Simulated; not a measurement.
# PbS₂ single point

input.yaml

```yaml
crystal:
  lattice:
    - [3.897871, 0.0, 0.0]
    - [-1.948935, 3.375657, 0.0]
    - [0.0, 0.0, 17.908651]
  atoms:
    - { symbol: Pb, position: [0.0, 0.0, 0.0] }
    - { symbol: Pb, position: [0.0, 0.0, 0.33333] }
    - { symbol: Pb, position: [0.66667, 0.33333, 0.66667] }
    - { symbol: S, position: [0.0, 0.0, 0.579] }
    - { symbol: S, position: [0.33333, 0.66667, 0.088] }
    - { symbol: S, position: [0.66667, 0.33333, 0.912] }
    - { symbol: S, position: [0.33333, 0.66667, 0.755] }
    - { symbol: S, position: [0.66667, 0.33333, 0.245] }
    - { symbol: S, position: [0.33333, 0.66667, 0.421] }
  symmetry: { tolerance: 0.0003 }
kpoints:
  mp_grid: { grid: [8, 8, 2], shift: [0, 0, 0] }
  band_path:
    path:
      - [0.0, 0.0, 0.0]
      - [0.5, 0.0, 0.0]
      - [0.33333333, 0.33333333, 0.0]
      - [0.0, 0.0, 0.0]
      - [0.0, 0.0, 0.5]
      - [0.5, 0.0, 0.5]
      - [0.33333333, 0.33333333, 0.5]
      - [0.0, 0.0, 0.5]
      - [0.5, 0.0, 0.5]
      - [0.5, 0.0, 0.0]
      - [0.33333333, 0.33333333, 0.5]
    npoints: 6
magnetization:
  spin_polarized: false
scf:
  occupations: { method: fermi_dirac, width: 0.0138 }
  lower_state_search: "off"
  max_iter: 200
hamiltonian:
  pseudopotentials: { kind: paw }
  xc: pbe
basis:
  ecutwfc: 420
  fft_grid_basis: typed
output:
  forces: true
  stress: true
  eigenvalues: true
  populations: true
  elf: true
  write_potential: true
  volumetric_format: npy
  dos:
    e_range: [-12, 8]
    de: 0.05
    projected: { site_lists: { Pb: [Pb], S: [S] } }
checkpoint:
  read: saved_state
```

The run starts from an earlier solution of this cell. 

Excerpt of what it printed:

```
Free energy (F): -41131.2259 eV
Harris-Foulkes:  -41131.2259 eV  (|F-HF|=3.45e-8)
Internal energy: -41131.2258 eV  (E = F + TS)
E sigma→0 (E₀):  -41131.2259 eV
Entropy (-TS):    0.0000 eV (-0.003 meV/atom)
Fermi energy:    5.6225 eV
--- Per-component energies (eV) ---
  E_band       = -285.4671
  E_kinetic    = 1497.1365
  E_local      = -5094.7491  (includes V_loc(G=0)·N_el)
  E_nonlocal   = 1229.8048
  E_hartree    = 2025.2800
  E_xc         = -1230.9964
  E_vxc        = -904.7488  (∫ρ·V_xc dr)
  E_paw        = -34837.1498  (= ΣΔE_a)
  E_vpaw       = -1063.4713  (= ΣTr[D̂ρ^β])
  E_aug_tail   = 0.0002  (compensation charges beyond the density's cutoff)
  E_ewald      = -4720.5520
  E_smearing   =  0.0000  (= −TS)
--- Forces (eV/Å), atoms counted from 1 ---
  atom   1  Pb     0.0000     0.0000    -0.0024
  atom   2  Pb     0.0000     0.0000    -0.1011
  atom   3  Pb     0.0000     0.0000     0.0331
  atom   4  S      0.0000     0.0000     0.2603
  atom   5  S      0.0000     0.0000    -0.2861
  atom   6  S      0.0000     0.0000     0.2926
  atom   7  S      0.0000     0.0000    -0.2992
  atom   8  S      0.0000     0.0000     0.3445
  atom   9  S      0.0000     0.0000    -0.2417
--- Stress (GPa, compression-positive) ---
       -1.1053       0.0000       0.0000
        0.0000      -1.1053       0.0000
        0.0000       0.0000      -1.6611
  P = ⅓ Tr σ = -1.2906 GPa (-12.906 kbar)
--- Löwdin populations: 9 sites ---
  site symbol       q [e]
     0     Pb     13.3085
     1     Pb     13.3066
     2     Pb     13.3073
     3      S      6.2854
     4      S      6.2848
     5      S      6.2837
     6      S      6.2863
     7      S      6.2863
     8      S      6.2859
  spilling = 0.0047 (of n_electrons = 78.0000)
```

Absolute energies hang on the potentials; compare differences alone.

Origin: a known structure type with other elements, at an estimated volume, so it need not be a known compound.

Run time: the run behind this (9 atoms in its input) took 60 s on one thread (processor not recorded). The program was a development build.
